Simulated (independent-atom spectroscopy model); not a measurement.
Simulated for a thin foil from relativistic binary-encounter-Bethe cross sections with tabulated yields, Coster-Kronig feeding and branching; no absorption or detector response. Only a fixed set of main lines is modelled (Kα, Kβ; from Sc Lℓ, Lη, Lα, Lβ1-4,6,15, Lγ1-3; from Gd Mα and Mβ, which are rough), and Siegbahn partners within 80 eV are merged at their weighted mean. Lines under 0.5 % are left out. Conditions: 300 keV beam, spectrum up to 20 keV.

Q: Which composition gives this spectrum?

```tsv
energy (keV)	relative intensity
1.254	19.7
2.622	100.0
2.816	8.1
3.795	1.9
4.142	0.61
4.285	49.1
4.620	22.0
4.690	8.7
4.935	7.5
5.281	3.4
5.549	2.0
```

In this model the signal per atom, relative to the largest, is 0.790 for the peak at 1.254, 1.00 for the peak at 2.622, 0.982 for the peak at 4.285.

A. Cs₃Mg₂Cl₇
B. CsMgCl₃
C. Cs₂MgCl₄
D. Cs₂Mg₃Cl₄

A: C. Assignments: 1.254 Mg Kα1,2, 2.622 Cl Kα1,2, 2.816 Cl Kβ1,3, 3.795 Cs Lℓ, 4.142 Cs Lη, 4.285 Cs Lα1,2, 4.620 Cs Lβ1, 4.690 Cs Lβ3,4, 4.935 Cs Lβ2,15, 5.281 Cs Lγ1, 5.549 Cs Lγ2,3. Intensity over signal per atom gives Mg 19.7/0.790 ≈ 25, Cl 100.0/1.00 ≈ 100, Cs 49.1/0.982 ≈ 50, in the ratio 1 : 4 : 2.
